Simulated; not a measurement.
**Data sheet: CuTi3C2O2 (DFT)**

CuTi₃C₂O₂:
```cif
data_C4Cu2O4Ti6
_chemical_formula_sum 'O4 Ti6 C4 Cu2'
_space_group_name_H-M_alt 'P63/mmc'
_space_group_IT_number 194
_space_group_name_Hall '-P 6c 2c'
_cell_length_a 3.00659
_cell_length_b 3.00659
_cell_length_c 20.29243
_cell_angle_alpha 90.000
_cell_angle_beta 90.000
_cell_angle_gamma 120.000
loop_
_atom_site_label
_atom_site_type_symbol
_atom_site_symmetry_multiplicity
_atom_site_Wyckoff_symbol
_atom_site_fract_x
_atom_site_fract_y
_atom_site_fract_z
_atom_site_occupancy
O1 O 4 e 0.00000 0.00000 0.17706 1
Ti1 Ti 4 f 0.66667 0.33333 0.12026 1
C1 C 4 f 0.33333 0.66667 0.06251 1
Ti2 Ti 2 a 0.00000 0.00000 0.00000 1
Cu1 Cu 2 c 0.33333 0.66667 0.25000 1
```

Space group P6_3/mmc (No. 194); conventional cell a = b = 3.007 Å, c = 20.292 Å, α = β = 90.00°, γ = 120.00°.

Method: PBE+D3(BJ) (plane waves, PAW). Geometry: relaxed at this level of theory. Other levels are named where they apply.

### Cell and energy

- Volume per atom = 9.93 Å³
- Density = 5.50 g/cm³
- Formation energy from the elements (no fitted shifts) = -1.34 eV/atom

### Electronic structure

* **Electronic character**: metallic (no gap)
* **Density of states at the Fermi level**: 0.16 states/eV per atom (mean over ±0.08 eV)

### Charges

- Bader charges: O -1.27, Ti +1.66 to +1.85, C -1.78, Cu +0.73 e

A made-up cell: these elements were put on the sites of a structure type; neither database checked (COD, Materials Project) lists it. Whether it is the stable phase at ambient conditions was not checked. The PBE+D3(BJ) relaxation kept the symmetry of its start; whether a distortion lowers the energy is not shown. No spin polarisation was allowed. No Hubbard U is applied. Without spin polarisation and U, an open-shell compound can come out a false metal. The references are the lowest solids computed at this level, not always the standard phases (solids in place of the gases).

Potentials: the later of the program's two PAW sets.
